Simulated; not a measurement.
The relaxed structure here is a generated cell of Sn: the first start was made by placing the elements on the sites of a structure type, and the end was not matched to a known phase here, so it may be hypothetical. Known forms of Sn include space group No. 141, 227.

One stationary structure of Sn. Computed with PBEsol (plane waves to 420 eV, PAW, scalar-relativistic).

```xyz
1
Lattice="3.2043 0.0000 0.0000 -1.6022 2.7750 0.0000 0.0000 0.0000 3.0270" Properties=species:S:1:pos:R:3 pbc="T T T"
Sn     0.0000     0.0000     0.0000
```

**Question.** Determine the symmetry and give the standard cell with its independent sites.

**Answer.** Space group P6/mmm (No. 191); a = 3.204 Å, b = 3.204 Å, c = 3.027 Å, α = 90.00°, β = 90.00°, γ = 120.00°

```json
[
 {"atom": "Sn", "site": "1a", "symmetry": "6/mmm", "x": "0.0000", "y": "0.0000", "z": "0.0000"}
]
```

This is the AFLOW prototype A_hP1_191_a (A_f, as in Sn).

**Question.** Give the shortest distances between elements (the closest pairs, up to four, under 3.6 Å).

**Answer.** Sn–Sn 3.03 Å.

- Volume per atom: 26.92 Å³
- Band gap: no gap (metallic)
- Density of states at the Fermi level: about 0.42 states/eV/atom (0.05 eV Fermi–Dirac broadening, 17×17×15 k-mesh)

No spin polarisation in the result.

It was reached from a disturbed copy of a Fmmm (No. 69) cell, against which it lies -0.04 eV/atom.
